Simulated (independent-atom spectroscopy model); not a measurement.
**MgCdC₂O₆: calculated X-ray and electron spectroscopy data**

Density 4.138 g/cm³ (from a cell in the Crystallography Open Database); formula mass 257 g/mol; mass fractions Mg 9.5 %, Cd 43.8 %, C 9.4 %, O 37.4 %.

**Photoelectron survey.** Simulated survey. Each area is atoms × Dirac-Hartree-Slater cross section × dipole angular factor (unpolarised light) × TPP-2M mean free path, with flat transmission and tabulated elemental binding energies, so there are no chemical shifts. The TPP-2M gap parameter is set to 0, which shortens the paths if the solid is an insulator. At this photon energy non-dipole terms are ignored and TPP-2M is extrapolated. Listed are full shells bound by more than 14 eV, with kinetic energy above 150 eV and area above 1 % of the strongest (a doublet is listed only if both partners pass the cuts on binding and kinetic energy, and then whole if its stronger partner passes 1 %); Auger lines and the 2s levels of N, O and F are left out, and shallow levels are bands in real solids.

Conditions: photon energy 9251.7 eV, 54.7° between source and analyser.

| binding energy (eV) | assignment | relative intensity |
| --- | --- | --- |
| 63.9 | Cd 4p | 6.2 |
| 109.8 | Cd 4s | 4.0 |
| 284.2 | C 1s | 1.5 |
| 405.2 | Cd 3d5/2 | 4.6 |
| 411.9 | Cd 3d3/2 | 3.3 |
| 532.0 | O 1s | 15.3 |
| 618.4 | Cd 3p3/2 | 22.3 |
| 652.6 | Cd 3p1/2 | 12.8 |
| 772.0 | Cd 3s | 19.3 |
| 1303.0 | Mg 1s | 12.9 |
| 3538.0 | Cd 2p3/2 | 100.0 |
| 3727.0 | Cd 2p1/2 | 56.6 |
| 4018.0 | Cd 2s | 65.8 |

**Electron mean free paths.** Calculated: TPP-2M for λ, Dirac partial waves of free atoms for elastic scattering, and the effective attenuation length L = λ(1 − 0.738 ω), ω being the single-scattering albedo. The TPP-2M gap parameter is set to 0, which shortens the paths if the solid is an insulator. Both formulas are extrapolated above 2 keV.

TPP-2M valence count per formula unit: 58; free-electron plasmon energy 27.8 eV.

```tsv
energy (eV)	inelastic λ (nm)	elastic (nm)	transport (nm)	albedo	attenuation length (nm)
200	0.745	0.482	1.32	0.360	0.547
700	1.65	1.06	5.86	0.220	1.38
787	1.80	1.14	6.87	0.208	1.52
1000	2.15	1.35	9.46	0.185	1.86
1200	2.47	1.53	12.2	0.168	2.17
2000	3.70	2.21	25.4	0.127	3.35
2790	4.84	2.84	41.9	0.104	4.47
10000	14.0	7.61	309	0.043	13.6
```

**X-ray fluorescence.** Calculated with the Sherman equation for a thick sample under monochromatic light: primary fluorescence only, ideal detector. Only a fixed set of main lines is modelled (Kα, Kβ; from Sc Lℓ, Lη, Lα, Lβ1-4,6,15, Lγ1-3; from Gd Mα and Mβ, which are rough), and Siegbahn partners within 80 eV are merged at their weighted mean. Lines under 1 keV or 0.3 % are left out.

Conditions: 59.54 keV photons, incidence 60°, take-off 40° from the surface.

| energy (keV) | assignment | relative intensity | depth (μm) |
| --- | --- | --- | --- |
| 22.984 | Cd Kα2 | 52.3 | 190 |
| 23.174 | Cd Kα1 | 100.0 | 190 |
| 26.083 | Cd Kβ1,3 | 34.5 | 240 |
| 26.644 | Cd Kβ2 | 6.4 | 250 |

The depth is the 1/e sampling depth of each line in this geometry.

**Photon attenuation.** Mixture-rule values, computed from tabulated elemental coefficients (Elam et al. 2002): photoabsorption, coherent and incoherent scattering.

```
hν (keV)  μ/ρ (cm²/g)  half-value layer (mm)  photo (%)  coherent (%)  incoherent (%)
    6.55        182.3                0.00919       98.9           1.0             0.0
      10        58.91                 0.0284       97.7           2.2             0.2
      15        19.66                 0.0852       95.2           4.2             0.6
      30        16.74                  0.100       97.3           1.9             0.8
      40        7.944                  0.211       95.6           2.6             1.7
      80        1.301                   1.29       84.5           5.1            10.4
     150       0.3216                   5.21       55.7           6.7            37.6
     200       0.2026                   8.27       38.5           6.3            55.3
     305       0.1270                   13.2       18.5           4.5            77.0
     527      0.08676                   19.3        6.4           2.3            91.3
```
